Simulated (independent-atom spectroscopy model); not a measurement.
## X-ray reflectivity of NiO / MgO

Calculated: specular X-ray reflectivity by Parratt recursion with Névot-Croce roughness and Henke factors; no beam divergence or background; θ is the grazing angle of incidence, not 2θ. Photon energy 8047.8 eV; layers from the top.

```csv
layer,density (g/cm³),thickness (nm),roughness of its top (nm)
NiO,6.47,13.1,0.42
MgO,3.58,substrate,0.8
```

```tsv
θ (°)	log₁₀ R
0.1	0.00
0.15	-0.01
0.2	-0.01
0.25	-0.02
0.3	-0.08
0.35	-0.25
0.4	-0.68
0.45	-1.48
0.5	-1.97
0.55	-1.75
0.6	-1.77
0.65	-2.01
0.7	-2.42
0.75	-2.84
0.8	-2.81
0.85	-2.68
0.9	-2.70
0.95	-2.86
1	-3.15
1.05	-3.45
1.1	-3.51
1.15	-3.42
1.2	-3.40
1.25	-3.49
1.3	-3.67
1.35	-3.90
1.4	-4.04
1.45	-4.03
1.5	-4.00
1.55	-4.04
1.6	-4.16
1.65	-4.32
1.7	-4.47
1.75	-4.53
1.8	-4.54
1.85	-4.56
1.9	-4.63
1.95	-4.75
2	-4.87
2.05	-4.97
2.1	-5.02
2.15	-5.06
2.2	-5.11
2.25	-5.19
2.3	-5.29
2.35	-5.38
2.4	-5.46
2.45	-5.52
2.5	-5.57
2.55	-5.64
```

The reflectivity stays below one half from 0.4° on. Away from its ends the grid shows 4 minima deeper than 0.02 in log₁₀ R, and log₁₀ R is -5.6 at 2.55°.
